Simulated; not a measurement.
**FrI (zincblende structure): what the numbers say**

The computed numbers are results of PBEsol, scalar-relativistic (no spin polarisation) in a plane-wave PAW code at 600 eV, 6×6×6 k-mesh, Gaussian smearing of 0.05 eV. The datasets are the program's generated set soft_2.

This is a trial structure made by placing the elements on a prototype's sites, so it needn't be the stable form.

The relaxed structure (symmetry read at 0.01 Å). The structure is cubic, space group F-43m (No. 216). Conventional cell: a = 8.703 Å, b = 8.703 Å, c = 8.703 Å, α = 90.00°, β = 90.00°, γ = 90.00°. Fr (site symmetry -43m) has 4 I at 3.77 Å as nearest neighbours. I (site symmetry -43m) is surrounded by 4 Fr at 3.77 Å. (Shells end 15 % past the nearest neighbour.)

Results at this level of theory:

- Volume: 82.41 Å³/atom
- Band gap: 3.53 eV
- Smallest direct gap: 3.75 eV
- Formation energy from the elements (0 K, uncorrected): -1.38 eV/atom
- Bulk modulus (Birch–Murnaghan): 6.2 GPa
- Pressure derivative B0′: 5.0
- Shear modulus (Hill): 0.5 GPa
- Young's modulus: 1.5 GPa
- Poisson's ratio: 0.46
- Elastically stable: barely (least eigenvalue 0.3 GPa), so the shear moduli are uncertain

Question: Should it be a metal or an insulator?

Answer: Formal charges Fr⁺, I⁻ balance and leave closed shells on every ion, so a band insulator is expected, and the gap is 3.53 eV.

Question: What kind of gap is it?

Answer: It is indirect: 3.53 eV, against 3.75 eV for the smallest direct gap. Within 0.6 eV of the edges the projected states are 95 % I 5p at the top of the valence band and 90 % Fr 7s at the bottom of the conduction band. Crossing the gap moves an electron from the anion's filled p shell to the metal's empty orbitals, as in ionic insulators.

Question: How stiff is it, in energy terms?

Answer: B0·V0 = 6.2 GPa × 82.48 Å³ = 3.18 eV/atom sets the scale: near the minimum ΔE ≈ ½ B0 V0 x², with x = V/V0 − 1, and a pressure of 0.06 GPa squeezes the volume by about 1 %. At the ends of the curve: x = −4.1 % predicts 2.6 meV/atom and the run gives 2.9; x = +3.9 % predicts 2.4 meV/atom and the run gives 2.3. Compression costs more and expansion less than the parabola says, since the crystal stiffens as it shrinks; B0′ measures that.

Question: Which Debye temperature follows from the elastic moduli?

Answer: K = 6.2 GPa and G = 0.5 GPa (Hill). With a density of 3.525 g/cm³ (mean mass 175.0 u, 82.41 Å³/atom), K = 6.21 and G = 0.50 GPa from the unrounded constants, v_l = √((K + 4G/3)/ρ) = 1400 m/s and v_t = √(G/ρ) = 380 m/s. The mean [(1/v_l³ + 2/v_t³)/3]^(−1/3) is 430 m/s, and θ_D = (ħ/k_B)(6π²/V)^(1/3) v_m ≈ 29 K, with V the volume an atom.

Kohn–Sham gaps of semilocal functionals lie under measured ones, often by a third or more. For elements this heavy, spin–orbit coupling would shift levels and gaps; it isn't included here. The program warned that the potential is rough where the density is thin (voids or gaps), so long spacings are poorly fixed.

Wall times with 2 atoms in the input, where recorded: PBEsol single point (5 runs), 3.4 to 14 s each; PBEsol elastic-constant run, 64 s. They ran on 4 threads of Intel Xeon Platinum 8488C (Sapphire Rapids). Launch command: `dft run input.yaml --threads 4 --pin off --max-ram 4096MiB --backend cpu --events-out ev --progress --plain --runs-dir out`. The times give a sense of scale, and aren't a controlled comparison. The hosts were shared with other jobs. The program was a development build.
